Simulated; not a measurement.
A run. Input:

Input:
```yaml
crystal:
  lattice:
    - [0.0, 1.9589617316, 1.9589617316]
    - [1.9589617316, 0.0, 1.9589617316]
    - [1.9589617316, 1.9589617316, 0.0]
  atoms:
    - { symbol: Pt, position: [0.0, 0.0, 0.0] }
kpoints:
  mp_grid: { grid: [13, 13, 13] }
  band_path:
    path:
      - [[0.0, 0.0, 0.0], [0.5, 0.0, 0.5], [0.625, 0.25, 0.625]]  # Γ-X-U
      - [[0.375, 0.375, 0.75], [0.0, 0.0, 0.0], [0.5, 0.5, 0.5], [0.5, 0.25, 0.75], [0.5, 0.0, 0.5]]  # K-Γ-L-W-X
    npoints: 12
basis: { ecutwfc: 600, xc_grid: 2 }
hamiltonian:
  xc: pbesol
  pseudopotentials: { paw: { folder: ./paw }, kind: paw_fr }
magnetization: { noncollinear: true, spin_orbit: true }
scf:
  n_extra_bands: 12
  convergence: { dr2_threshold: 0.0000000001 }
  occupations: { method: gaussian, width: 0.05 }
output: { eigenvalues: true }
```

Output (shortened):

```
Pseudopotential: Pt, paw, valence charge 18
Functional definition: PBEsol
non-collinear run that drives no moment, with spin-orbit …
Crystal: 1 atoms, lattice volume = 15.035 Å³
Basis set: ecut = 600 eV, 531 PW (Γ), exchange–correlation on 48×48×48 points (8 copies of the dense FFT grid, shifted against one another)
Bands: 30, of which v1, the nominal top of the filled ones, is band 18 counted from 1 (17 counted from 0)
Symmetry: 48 space group operations + 48 with time reversal
k-points: 84 of 2197
Projection manifold: j_resolved (fully-relativistic pseudo-atomic orbitals)
SCF iter   1: F=—  HF=-12419.875822 eV  |F-HF|=—  |Δ(HF+E_count)|=         —  Δρ=9.73e-2  dr2=1.39e0  dr2_m=0.00e0 (ungated)  ethr=3.10e-3  |M|=0.00e0 ∫|m|=0.00e0 μB  |m|>n=0.0e0 m-floor=0.0e0 τ_xc=0.0e0  β_m=0.30  ⟨swp⟩=5.4  Hψ=5634  notcnv=0  defer=124
preconditioner: auto → none
SCF iter   2: F=—  HF=-12419.605857 eV  |F-HF|=—  |Δ(HF+E_count)|=   2.70e-1  Δρ=6.49e-2  dr2=6.14e-1  dr2_m=0.00e0 (ungated)  ethr=3.10e-3  |M|=0.00e0 ∫|m|=0.00e0 μB  |m|>n=0.0e0 m-floor=0.0e0 τ_xc=0.0e0  β_m=0.59  ⟨swp⟩=2.0  Hψ=1854  notcnv=0  defer=444
SCF iter   3: F=—  HF=-12419.403814 eV  |F-HF|=—  |Δ(HF+E_count)|=   2.02e-1  Δρ=7.44e-3  dr2=3.01e-3  dr2_m=0.00e0 (ungated)  ethr=3.10e-3  |M|=0.00e0 ∫|m|=0.00e0 μB  |m|>n=0.0e0 m-floor=0.0e0 τ_xc=0.0e0  β_m=0.79  ⟨swp⟩=2.0  Hψ=1704  notcnv=0  defer=444
SCF iter   4: F=—  HF=-12419.405322 eV  |F-HF|=—  |Δ(HF+E_count)|=   1.51e-3  Δρ=1.05e-3  dr2=1.33e-4  dr2_m=0.00e0 (ungated)  ethr=1.67e-5  |M|=0.00e0 ∫|m|=0.00e0 μB  |m|>n=0.0e0 m-floor=0.0e0 τ_xc=0.0e0  β_m=0.70  ⟨swp⟩=2.5  Hψ=2090  notcnv=0  defer=448
SCF iter   5: F=—  HF=-12419.405269 eV  |F-HF|=—  |Δ(HF+E_count)|=   5.32e-5  Δρ=1.21e-4  dr2=1.33e-6  dr2_m=0.00e0 (ungated)  ethr=7.38e-7  |M|=0.00e0 ∫|m|=0.00e0 μB  |m|>n=0.0e0 m-floor=0.0e0 τ_xc=0.0e0  β_m=0.80  ⟨swp⟩=2.3  Hψ=1591  notcnv=0  defer=448
SCF iter   6: F=—  HF=-12419.405281 eV  |F-HF|=—  |Δ(HF+E_count)|=   1.18e-5  Δρ=1.12e-5  dr2=1.29e-8  dr2_m=0.00e0 (ungated)  ethr=7.39e-9  |M|=0.00e0 ∫|m|=0.00e0 μB  |m|>n=0.0e0 m-floor=0.0e0 τ_xc=0.0e0  β_m=0.90  ⟨swp⟩=2.4  Hψ=1848  notcnv=0  defer=448
SCF iter   7: F=-12419.405281 eV  HF=-12419.405281 eV  |F-HF|=1.46e-11  |Δ(HF+E_count)|=   1.12e-8  Δρ=1.26e-6  dr2=5.57e-11  dr2_m=0.00e0 (ungated)  ethr=1.00e-12  |M|=0.00e0 ∫|m|=0.00e0 μB  |m|>n=0.0e0 m-floor=0.0e0 τ_xc=0.0e0  ⟨swp⟩=6.8  Hψ=5752  notcnv=0
SCF 1 converged in 7 iterations: F = -12419.405281 eV  dr2 = 5.57e-11
NSCF: frozen V_eff on 74 k-points
SCF converged after 7 iterations
Magnetization: |M| = 0.0000 μB,  M = (+0.0000, +0.0000, +0.0000) μB
Absolute magnetization: 0.0000 μB (∫|m|)
  site 0: m = (+0.0000, +0.0000, +0.0000) μB, |m| = 0.0000 μB  (R = 1.14 Å)
Free energy (F): -12419.405281 eV
Harris-Foulkes:  -12419.405281 eV  (|F-HF|=1.46e-11)
Internal energy: -12419.402880 eV  (E = F + TS)
E sigma→0 (E₀):  -12419.404080 eV
Entropy (-TS):   -0.002400 eV (-2.400 meV/atom)
Fermi energy:    23.443489 eV
--- Per-component energies (eV) ---
  E_band       = -135.879775
  E_kinetic    = 582.292373
  E_local      = -1422.578744  (includes V_loc(G=0)·N_el)
  E_nonlocal   = 215.833671
  E_hartree    = 538.253496
  E_xc         = -225.992103
  E_vxc        = -264.582814  (∫ρ·V_xc dr)
  E_paw        = -9377.664097  (= ΣΔE_a)
  E_vpaw       = -323.351411  (= ΣTr[D̂ρ^β])
  E_aug_tail   = 0.000111  (compensation charges beyond the density's cutoff)
  E_ewald      = -2729.839678
  E_core_change = 0.292091  (= ΣΔE_core)
  E_smearing   = -0.002400  (= −TS)
  E_closure    =  0.000000  (closes the sum)
  Σ components = -12419.405281   (vs F -12419.405281, Δ=0.00e0)
  [band-id]    e_kinetic+e_local+e_nonlocal+2·e_hartree+e_vxc+e_vpaw+e_augmentation_tail = -135.879822   (vs E_band -135.879775, Δ=-4.65e-5)
--- Band table (eV; the first three rows and the last of 84) ---
  k-point 0: bands = ["-75.1044", "-75.1044", "-40.2558", "-40.2558", "-25.0647", "-25.0647", "-25.0647", "-25.0647", "13.0017", "13.0017", "19.0573", "19.0573", "19.0573", "19.0573", "20.0400", "20.0400", "21.8905", "21.8905", "21.8905", "21.8905", …
  k-point 1: bands = ["-75.1024", "-75.1024", "-40.2618", "-40.2618", "-25.0912", "-25.0912", "-25.0699", "-25.0699", "13.2395", "13.2395", "19.0339", "19.0339", "19.1141", "19.1141", "20.0818", "20.0818", "21.8020", "21.8020", "21.8821", "21.8821", …
  k-point 2: bands = ["-75.0970", "-75.0970", "-40.2786", "-40.2786", "-25.1641", "-25.1641", "-25.0842", "-25.0842", "13.9072", "13.9072", "18.9305", "18.9305", "19.2240", "19.2240", "20.2704", "20.2704", "21.6153", "21.6153", "21.9329", "21.9329", …
  k-point 83: bands = ["-75.0594", "-75.0594", "-40.3940", "-40.3940", "-25.4819", "-25.4819", "-25.3553", "-25.3553", "17.5403", "17.5403", "18.3132", "18.3132", "18.8936", "18.8936", "21.4960", "21.4960", "23.7859", "23.7859", "29.5254", "29.5254", …
```

Cost: roughly 16 core-seconds on shared cores.

Space group Fm-3m (fcc (Cu type)). The PBEsol relaxation kept the symmetry of its start. The run is not spin-polarised.

Potentials: the earlier of the program's two PAW sets. The files were generated under PBE; for other functionals the program regenerates the frozen cores, and for LDA and PBEsol the local potential too.

The program is a plane-wave DFT code.
